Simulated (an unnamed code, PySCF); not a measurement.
A molecule has these computed properties:

- orbital gap (PBE/def2-TZVPD, PySCF; gas phase, geometry B3LYP-D3(BJ)/def2-TZVP): 3.56 eV
- mean static polarisability (PBE/def2-TZVPD, PySCF; gas phase, geometry B3LYP-D3(BJ)/def2-TZVP): 90.6 bohr³
- highest occupied level (PBE/def2-TZVPD, PySCF; gas phase, geometry B3LYP-D3(BJ)/def2-TZVP): -7.18 eV
- orbital gap (r2SCAN/def2-TZVPD, PySCF; gas phase, geometry B3LYP-D3(BJ)/def2-TZVP): 4.04 eV
- mean static polarisability (r2SCAN/def2-TZVPD, PySCF; gas phase, geometry B3LYP-D3(BJ)/def2-TZVP): 87.6 bohr³
- highest occupied level (r2SCAN/def2-TZVPD, PySCF; gas phase, geometry B3LYP-D3(BJ)/def2-TZVP): -7.47 eV
- dipole moment (r2SCAN/def2-TZVPD, PySCF; gas phase, geometry B3LYP-D3(BJ)/def2-TZVP): 0.29 D
- atomisation energy (CCSD(T)/CBS(def2-TZVPP,def2-QZVPP) + [CCSDT(Q) - CCSD(T)]/def2-TZVPP, the unnamed code; electronic, to ground-state atoms. No spin-orbit coupling): 303.2 kcal/mol
- dipole moment (PBE/def2-TZVPD, PySCF; gas phase, geometry B3LYP-D3(BJ)/def2-TZVP): 0.11 D

Task: To which candidate do these values belong?
(A) H3IZr (SMILES [ZrH3][I])
(B) I2 (SMILES II)
(C) ClI (SMILES ClI)
(D) HISe (SMILES [SeH]I)

Result: A, H3IZr (SMILES [ZrH3][I]). The others differ: I2 (SMILES II) has dipole moment 0.00 D (PBE/def2-TZVPD, PySCF) and orbital gap 1.75 eV (PBE/def2-TZVPD, PySCF); HISe (SMILES [SeH]I) has dipole moment 0.69 D (PBE/def2-TZVPD, PySCF) and dipole moment 0.75 D (r2SCAN/def2-TZVPD, PySCF); ClI (SMILES ClI) has dipole moment 1.12 D (PBE/def2-TZVPD, PySCF) and mean static polarisability 51.1 bohr³ (PBE/def2-TZVPD, PySCF).
